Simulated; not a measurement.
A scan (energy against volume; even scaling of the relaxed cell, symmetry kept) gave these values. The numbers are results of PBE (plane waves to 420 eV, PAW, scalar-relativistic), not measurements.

The bulk modulus at fixed cell shape B₀ (third-order Birch-Murnaghan fit) is 233 GPa and the pressure derivative B₀′ (fit) is 3.8. The equilibrium volume of the fit is 10.63 Å³/atom.

### Question
Of these crystals, all scanned alike, which one is it?
(A) LiNbO₃ (LiNbO3 type, space group R3c)
(B) TiSi₂ (C54 type, space group Fddd)
(C) Si₃N₄ (space group P6_3/m)
(D) hypothetical ZnCu₂GeS₄ (kesterite type, space group I-4)

### Answer
C, Si₃N₄ (space group P6_3/m). The others have, for the bulk modulus at fixed cell shape: ZnCu2GeS4 72.8 GPa, TiSi2 143 GPa, LiNbO3 102 GPa

All were relaxed with their symmetry unable to fall. LiNbO3 is run without spin polarisation. TiSi2 is run without spin polarisation. ZnCu2GeS4 is run without spin polarisation. ZnCu2GeS4 was placed on the kesterite prototype; in this space group it isn't among the measured cells at hand, so it is a hypothetical phase, unless it forms under other conditions. With the shape held, the modulus is that of even scaling; a crystal free to change shape is softer.

(Under strain, the slope of the energy per volume gives the stress and its curvature an elastic modulus.)
